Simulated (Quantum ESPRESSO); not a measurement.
## CaHClO: field gradients at the nuclei

```yaml
crystal:
  lattice:
    - [3.86984, 0.00000, 0.00000]
    - [-1.93492, 3.35138, 0.00000]
    - [0.00000, 0.00000, 9.80983]
  atoms:
    - { symbol: Ca, position: [0.33333, 0.66667, 0.00007] }
    - { symbol: Ca, position: [0.66667, 0.33333, 0.50007] }
    - { symbol: H, position: [0.00000, 0.00000, 0.16694] }
    - { symbol: H, position: [0.00000, 0.00000, 0.66694] }
    - { symbol: Cl, position: [0.33333, 0.66667, 0.31667] }
    - { symbol: Cl, position: [0.66667, 0.33333, 0.81667] }
    - { symbol: O, position: [0.00000, 0.00000, 0.06812] }
    - { symbol: O, position: [0.00000, 0.00000, 0.56812] }
```
Geometry: a computed entry of the Materials Project; it was not checked against measured cells. It is CaHClO in P6₃mc; whether this form has been observed was not checked. Stability against distortions was not tested. Forces on the atoms reach 0.34 eV/Å at this level.

Computed: field gradients by the PAW reconstruction of the field gradient on a scalar-relativistic PBE ground state (a modified build of Quantum ESPRESSO, JTH datasets), 30 Ha, k-mesh 7×7×3 through Γ.

```csv
site,site symmetry,Vzz (a.u.),η_Q,∣C_Q∣ (MHz)
"Ca (atoms 1, 2)",3m,0.398,0.00,3.81 (⁴³Ca)
"H (atoms 3, 4)",3m,0.442,0.00,0.30 (²H)
"Cl (atoms 5, 6)",3m,0.183,0.00,3.51 (³⁵Cl)
"O (atoms 7, 8)",3m,1.175,0.00,7.07 (¹⁷O)
```

Quadrupole moments taken as inputs (sizes, barn, from the tables of PySCF and pymatgen): ⁴³Ca 0.0408, ²H 0.00286, ³⁵Cl 0.0817, ¹⁷O 0.0256.

Convention: |Vzz| is the largest principal value, η_Q = (Vxx − Vyy)/Vzz, |C_Q| = |eQVzz/h|. Cores are frozen. Against all-electron runs on small test molecules, this scheme's |Vzz| missed by −3 to +1 % on H, −3 to −9 % on Cl, −2 to +6 % on O. Ca had no test against all-electron runs. Static lattice: thermal averaging is not included.
